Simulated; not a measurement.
Data:

BN:
```cif
data_B3N3
_chemical_formula_sum 'B3 N3'
_space_group_name_H-M_alt 'R3m :H'
_space_group_IT_number 160
_space_group_name_Hall 'R 3 -2"'
_cell_length_a 2.49847
_cell_length_b 2.49847
_cell_length_c 9.87617
_cell_angle_alpha 90.000
_cell_angle_beta 90.000
_cell_angle_gamma 120.000
loop_
_atom_site_label
_atom_site_type_symbol
_atom_site_symmetry_multiplicity
_atom_site_Wyckoff_symbol
_atom_site_fract_x
_atom_site_fract_y
_atom_site_fract_z
_atom_site_occupancy
B1 B 3 a 0.00000 0.00000 0.99967 1
N1 N 3 a 0.00000 0.00000 0.33276 1
```
(The calculation used a cell of 2 atoms; values per cell refer to that cell.)

This is the r²SCAN+D4-relaxed structure.

### Question
All from plane-wave PAW r²SCAN+D4, unless another level is named. Give the Bader charges.

### Answer
B +2.30, N -2.30 e.

The first step of the workflow began from a Materials Project structure, measured or hypothetical; the Crystallography Open Database copy checked does not list it. It is not the phase usual at ambient conditions (space group No. 186, 194, 216). The r²SCAN+D4 relaxation kept the symmetry of its start; whether a distortion lowers the energy is not shown.

Potentials: the later of the program's two PAW sets.
